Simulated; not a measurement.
FeGe:
```
FeGe
1.0
    5.87666     2.01184     0.00000
   -5.87666     2.01184     0.00000
   -1.22865     0.00000     4.79410
Fe Ge
4 4
Cartesian
  0.00000   0.00000   0.00000
 -0.61433   0.00000   2.39705
  2.71514   2.01184   3.01496
 -3.94379   2.01184   1.77913
 -4.70090   2.01184   4.10853
  3.47225   2.01184   0.68557
 -1.65050   2.01184   3.39373
  0.42184   2.01184   1.40036
```
The run started spin-polarised and ended ferromagnetic.

Relaxed with r²SCAN. Special points in fractions of this cell's reciprocal vectors: Γ (0.000, 0.000, 0.000); C (0.281, 0.281, 0.000); C2 (-0.281, 0.719, 0.000); Y2 (-0.500, 0.500, 0.000); M2 (-0.500, 0.500, 0.500); D (-0.263, 0.737, 0.500); D2 (0.263, 0.263, 0.500); A (0.000, 0.000, 0.500); L2 (0.000, 0.500, 0.500); V2 (0.000, 0.500, 0.000).

**Question.** List the band energies nearest the Fermi level at these points for r²SCAN (plane waves, PAW).

**Answer.** In eV from the Fermi level; about four levels below and three above (degenerate sets whole), none deeper than 8.9 eV; points with the same levels are listed once.

```csv
k,below,above
Γ ↑,-1.58 -1.04 -0.88 -0.59,0.18 0.46 1.28
C ↑,-2.14 -1.84 -1.76 -0.80,0.03 0.44 1.36
Y2 ↑,-2.06 -1.10 -0.76 -0.21,0.86 1.14 1.45
M2 ↑,-0.41 -0.35 -0.06 -0.04,0.09 1.52 2.26
D ↑,-2.15 -2.08 -1.88 -1.69,0.10 0.16 1.25
A ↑,-2.21 -2.01 -1.49 -0.83,0.14 0.35 0.37
L2 ↑,-2.04 -1.52 -0.43 -0.01,2.20 2.20 4.54
V2 ↑,-2.10 -1.84 -1.13 -0.10,0.86 1.42 2.68
Γ ↓,-0.70 -0.55 -0.20 -0.08,0.48 0.83 1.26
C ↓,-1.29 -0.90 -0.26 -0.20,0.62 0.70 0.97
Y2 ↓,-0.90 -0.81 -0.78 -0.07,0.68 0.80 1.08
M2 ↓,-1.21 -0.26 -0.21 -0.06,0.50 0.91 1.02
D ↓,-0.97 -0.72 -0.61 -0.28,0.34 0.40 0.59
A ↓,-1.43 -1.31 -0.37 -0.14,0.34 0.58 0.79
L2 ↓,-0.90 -0.90 -0.49 -0.29,0.32 0.40 0.60
V2 ↓,-1.31 -0.56 -0.49 -0.27,0.54 0.74 0.90
```

Space group C2/m. The workflow started from a Materials Project entry (that database holds measured and hypothetical structures alike); the Crystallography Open Database copy checked does not list it. COD files the formula under space group No. 198, so this cell is another polymorph or a model. Its standing as an ambient phase is unchecked. The cell was relaxed with r²SCAN under the symmetry of its start; its stability against distortions is not shown here. Spin order of the final state: ferromagnetic, the only order run, not a proven ground state. Other orbital occupations within this spin state were not tried. For itinerant 3d metals, meta-GGAs of the SCAN family and hybrids are commonly reported to give too large moments. Point labels follow the cell and symmetry of the run. Spin–orbit coupling is left out wherever it is not named.

Potentials: the later of the program's two PAW sets.
